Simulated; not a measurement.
CsICl2 in space group R-3m (No. 166; Cs on 3a, I on 3b, Cl on 6c), r²SCAN in a plane-wave PAW code. The conduction-band minimum lies on the Γ–T line, 43 % of the way from Γ, with 2 equivalent valleys. Second derivatives d²E/dk² of the lowest band at one valley (eV·Å²), along Cartesian directions:

```
direction  d²E/dk²
---------  -------
[100]        2.755
[010]        2.771
[001]        15.86
[110]        2.749
[101]        9.269
[011]        9.295
```

### Question
Find the principal effective masses, the density-of-states mass and the conductivity mass.

### Answer
Off-diagonal terms follow from H_xy = H[110] − (H_xx + H_yy)/2, and m*/mₑ = 7.620 eV·Å² over each eigenvalue: 0.48, 2.7, 2.8. One valley's DOS mass (m₁m₂m₃)^(1/3) = 1.5, conductivity mass 3/(Σ 1/mᵢ) = 1.1 mₑ.

### Question
What effective density of states Nc follows at 300 K for parabolic valleys?

### Answer
Nc = 2.509e19 × 2 × (1.5)^(3/2) ≈ 9.2e19 cm⁻³.

The workflow started from a Materials Project entry (that database holds measured and hypothetical structures alike); the Crystallography Open Database files this formula in space group No. 166, but the cells were not matched. Its standing as an ambient phase is unchecked. The r²SCAN relaxation kept the symmetry of its start; whether a distortion lowers the energy is not shown. Spin–orbit coupling is left out wherever it is not named.

Potentials: the later of the program's two PAW sets.

Edges and masses are those of Kohn–Sham bands, whose gap is no quasiparticle gap.
